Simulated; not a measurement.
ZnS (R3m), relaxed with HSE06 (plane waves, PAW): a = b = 3.8350 Å, c = 28.2299 Å, α = β = 90.00°, γ = 120.00°.

| Property | Result |
|---|---|
| gap (eV) | 3.33 |

### Question
The same phase is relaxed and computed with LDA in the same code. What are the cell and these values now?

### Answer
a = b = 3.7404 Å, c = 27.6032 Å, α = β = 90.00°, γ = 120.00°.

- gap (eV): 2.17

Not the usual ambient phase: ZnS, R3m (Pearson symbol hR6). All cells were relaxed under the symmetry of their starts (and spin orders); stability against distortions was not tested throughout.

Potentials: the later of the program's two PAW sets.

The program is a plane-wave DFT code.
